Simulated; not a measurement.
An input:

Input:
```yaml
crystal:
  lattice:
    - [5.9273944636, 0.0, 0.0]
    - [0.0, 3.5629240436, 0.0]
    - [0.0, 0.0, 6.9716250737]
  atoms:
    - { symbol: Ca, position: [0.2491684407, 0.25, 0.8889201696] }
    - { symbol: Ca, position: [0.7508315593, 0.75, 0.1110798304] }
    - { symbol: Ca, position: [0.2508315593, 0.75, 0.3889201696] }
    - { symbol: Ca, position: [0.7491684407, 0.25, 0.6110798304] }
    - { symbol: F, position: [0.4789031143, 0.25, 0.1645567117] }
    - { symbol: F, position: [0.5210968857, 0.75, 0.8354432883] }
    - { symbol: F, position: [0.0210968857, 0.75, 0.6645567117] }
    - { symbol: F, position: [0.9789031143, 0.25, 0.3354432883] }
    - { symbol: F, position: [0.6426909408, 0.75, 0.4261060921] }
    - { symbol: F, position: [0.3573090592, 0.25, 0.5738939079] }
    - { symbol: F, position: [0.8573090592, 0.25, 0.9261060921] }
    - { symbol: F, position: [0.1426909408, 0.75, 0.0738939079] }
kpoints:
  mp_grid: { grid: [5, 8, 4] }
  band_path:
    path:
      - [[0.0, 0.0, 0.0], [0.5, 0.0, 0.0], [0.5, 0.5, 0.0], [0.0, 0.5, 0.0], [0.0, 0.0, 0.0], [0.0, 0.0, 0.5], [0.5, 0.0, 0.5], [0.5, 0.5, 0.5], [0.0, 0.5, 0.5], [0.0, 0.0, 0.5]]  # Γ-X-S-Y-Γ-Z-U-R-T-Z
      - [[0.5, 0.0, 0.0], [0.5, 0.0, 0.5]]  # X-U
      - [[0.0, 0.5, 0.0], [0.0, 0.5, 0.5]]  # Y-T
      - [[0.5, 0.5, 0.0], [0.5, 0.5, 0.5]]  # S-R
      - [VBM, CBM]
    npoints: 9
hamiltonian:
  xc: r2scan
  pseudopotentials: { kind: paw }
scf:
  n_extra_bands: 24
  convergence: { dr2_threshold: 0.0000000001 }
  occupations: { method: fixed }
checkpoint: { write: static.run }
output:
  forces: true
  stress: true
  eigenvalues: true
  cutoff_correction: 700 eV
  dos:
    e_range: [-15.0, 12.0]
    de: 0.05
    nscf_kmesh: { grid: [7, 12, 6] }
    projected: { site_lists: { cell: [Ca, F] } }
```

Task: How many symmetry operations and irreducible k-points will the run report?

Result: 8 operations, 45 of 160 k-points.

Task: With a cutoff of 500 eV, how many plane waves at Γ?

Result: 3761.

It took very roughly 4 core-minutes on shared server cores.

Space group Pnma. The first step of the workflow began from a Materials Project structure, measured or hypothetical; the Crystallography Open Database copy checked does not list it. It is not the phase usual at ambient conditions (space group No. 225). Symmetry was held in the r²SCAN relaxation; whether a distortion lowers the energy is not shown.

Potentials: the later of the program's two PAW sets.

The program is a plane-wave DFT code.
